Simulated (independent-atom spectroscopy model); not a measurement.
# PrRhC₂: microprobe k-ratios

Material: PrRhC₂, density 7.476 g/cm³ (from a DFT-relaxed cell). Simulated microprobe data: single-scattering Monte Carlo (8000 tracks, Dirac elastic cross sections, Joy-Luo stopping), k-ratios against notional pure-element standards, absorption on the way out, no fluorescence or Coster-Kronig feeding. H to Be give no line. Absorption of lines under 1 keV comes from tables that are poor there, so their k-ratios are uncertain by tens of per cent; lines near an edge of the matrix are ill-defined too.

Beam 20 keV at normal incidence, take-off angle 40°.

| line | mass share (%) | k-ratio | k / mass fraction | escaping fraction | mean depth (nm) |
| --- | --- | --- | --- | --- | --- |
| Pr Lα | 52.6 | 0.470 | 0.89 | 0.86 | 320 |
| Rh Lα | 38.4 | 0.333 | 0.87 | 0.70 | 360 |
| C Kα | 9.0 | 0.0812 | 0.91 | 0.19 | 420 |

Run: 0.98 s of CPU time on 1 thread of Intel(R) Xeon(R) Processor @ 2.60GHz (shared host), peak memory 0.87 GiB. The time includes the standards where they had not yet been cached.
